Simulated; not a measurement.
Relaxed-ion elastic tensor of ZnGa₂S₄ in space group I-4 (No. 82; Zn on 2d, Ga on 2a, Ga on 2c, S on 8g) in GPa (Voigt order), plane-wave PAW PBEsol; density 3.87 g/cm³, 20.41 Å³ per atom.

```
70.8  33.8  37.0   0.0   0.0   0.8
33.8  70.8  37.0   0.0   0.0  -0.8
37.0  37.0  76.9   0.0   0.0   0.0
 0.0   0.0   0.0  42.4   0.0   0.0
 0.0   0.0   0.0   0.0  42.4   0.0
 0.8  -0.8   0.0   0.0   0.0  42.7
```

Question: Is the crystal mechanically stable?

Answer: Yes: the smallest eigenvalue of C is 36.7 GPa.

Question: Work out the Voigt, Reuss and Hill averages.

Answer: K_V = 48.2, K_R = 48.1, K_H = 48.2; G_V = 32.9, G_R = 27.9, G_H = 30.4 GPa.

Question: Give Young's modulus, Poisson's ratio, Pugh's ratio and the universal anisotropy index.

Answer: E = 9KG/(3K + G) = 75.3 GPa; ν = 0.24; K/G = 1.58 (brittle by the Pugh limit of 1.75); A_U = 5G_V/G_R + K_V/K_R − 6 = 0.90.

Question: Estimate the sound speeds and the Debye temperature.

Answer: v_l = √((K + 4G/3)/ρ) = 4790 m/s, v_t = √(G/ρ) = 2800 m/s, mean 3110 m/s; Θ = (h/k)(3n/4πV)^(1/3) v_m = 338 K.

Question: How much does each axis shrink under pressure?

Answer: Linear compressibilities β_i = Σ_j S_ij (j = 1 to 3): x 7.5, y 7.5, z 5.8 per TPa.

The first step of the workflow began from a Materials Project structure, measured or hypothetical; the Crystallography Open Database copy checked does not list it. Its standing as an ambient phase is unchecked. The cell was relaxed with PBEsol under the symmetry of its start; whether a distortion lowers the energy is not shown.

Potentials: the later of the program's two PAW sets.
